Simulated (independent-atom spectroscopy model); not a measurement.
**WI₂O₂: photoelectron survey**

Material: WI₂O₂, density 6.41 g/cm³ (from a cell in the Crystallography Open Database). Simulated without chemical shifts from Dirac-Slater cross sections, dipole angular factors and TPP-2M paths; analyser transmission is flat. The TPP-2M gap parameter is set to 0, which shortens the paths if the solid is an insulator. At this photon energy non-dipole terms are ignored and TPP-2M is extrapolated. Listed are full shells bound by more than 14 eV, with kinetic energy above 150 eV and area above 1 % of the strongest (a doublet is listed only if both partners pass the cuts on binding and kinetic energy, and then whole if its stronger partner passes 1 %); Auger lines and the 2s levels of N, O and F are left out, and shallow levels are bands in real solids.

Conditions: photon energy 2984.3 eV, 45° between source and analyser.

Peaks as binding energy (eV) (assignment, relative intensity): 31.4 (W 4f7/2, 7.5), 33.6 (W 4f5/2, 6.0), 36.8 (W 5p3/2, 3.3), 45.3 (W 5p1/2, 1.7), 48.9 (I 4d5/2, 10.3), 50.6 (I 4d3/2, 7.3), 75.6 (W 5s, 1.6), 123.0 (I 4p, 22.8), 186.0 (I 4s, 7.0), 243.5 (W 4d5/2, 28.5), 255.9 (W 4d3/2, 20.3), 423.6 (W 4p3/2, 19.8), 490.4 (W 4p1/2, 9.5), 532.0 (O 1s, 9.2), 594.1 (W 4s, 7.1), 619.3 (I 3d5/2, 60.9), 630.8 (I 3d3/2, 42.5), 875.0 (I 3p3/2, 61.3), 931.0 (I 3p1/2, 31.6), 1072.0 (I 3s, 22.4), 1809.0 (W 3d5/2, 100.0), 1872.0 (W 3d3/2, 68.9), 2281.0 (W 3p3/2, 32.0), 2575.0 (W 3p1/2, 9.7), 2820.0 (W 3s, 3.5).

Question: How do the shares of the listed intensity compare with the atomic fractions?

Answer: W: 53.7 % of the intensity, 20.0 % of the atoms; I: 44.7 % of the intensity, 40.0 % of the atoms; O: 1.5 % of the intensity, 40.0 % of the atoms. Subshell cross sections and mean free paths differ from peak to peak.
